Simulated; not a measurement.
GaN (P6_3mc), relaxed and computed with several functionals (plane waves, PAW).

```tsv
functional	a (Å)	c (Å)	V (Å³/atom)	gap (eV)	B₀ by P(V) fit (GPa)
HSE06	?	?	?	?	?
LDA	3.151	15.428	11.05	2.01	202
PBE	3.217	15.748	11.76	1.59	172
r²SCAN	3.181	15.572	11.37	2.22	196
```

### Question
Complete the blanks.

### Answer

- HSE06, a (Å): 3.182
- HSE06, c (Å): 15.564
- HSE06, V (Å³/atom): 11.37
- HSE06, gap (eV): 3.06
- HSE06, B₀ by P(V) fit (GPa): 198

Built on a structure type that need not be the filed one of that space group: GaN, P6_3mc (Pearson symbol hP12). Not the usual ambient phase: GaN, P6_3mc (Pearson symbol hP12). All cells were relaxed under the symmetry of their starts (and spin orders); stability against distortions was not tested throughout. Scalar-relativistic: spin–orbit coupling is off unless named, which matters more the heavier the elements.

Potentials: the later of the program's two PAW sets.

The program is a plane-wave DFT code.
